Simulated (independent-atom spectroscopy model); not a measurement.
# X-ray reflectivity of LiNbO₃ / Si

Model calculation of the specular X-ray reflectivity by Parratt recursion with Névot-Croce roughness and Henke factors; no beam divergence or background; θ is the grazing angle of incidence, not 2θ. Photon energy 17479.3 eV; layers from the top.

```csv
layer,density (g/cm³),thickness (nm),roughness of its top (nm)
LiNbO₃,4.05,9.58,0.64
Si,2.33,substrate,0.44
```

```tsv
θ (°)	log₁₀ R
0.1	-0.02
0.15	-0.78
0.2	-1.72
0.25	-2.80
0.3	-2.63
0.35	-2.80
0.4	-3.42
0.45	-4.18
0.5	-3.83
0.55	-3.88
0.6	-4.41
0.65	-5.42
0.7	-4.86
0.75	-4.80
0.8	-5.23
0.85	-6.67
0.9	-5.90
0.95	-5.67
1	-6.01
1.05	-7.20
1.1	-6.97
1.15	-6.56
1.2	-6.78
1.25	-7.55
1.3	-7.85
1.35	-7.45
1.4	-7.58
1.45	-8.07
1.5	-8.46
1.55	-8.31
1.6	-8.39
1.65	-8.73
```

The reflectivity stays below one half from 0.15° on. Away from its ends the grid shows 7 minima deeper than 0.02 in log₁₀ R, and log₁₀ R is -8.7 at 1.65°.
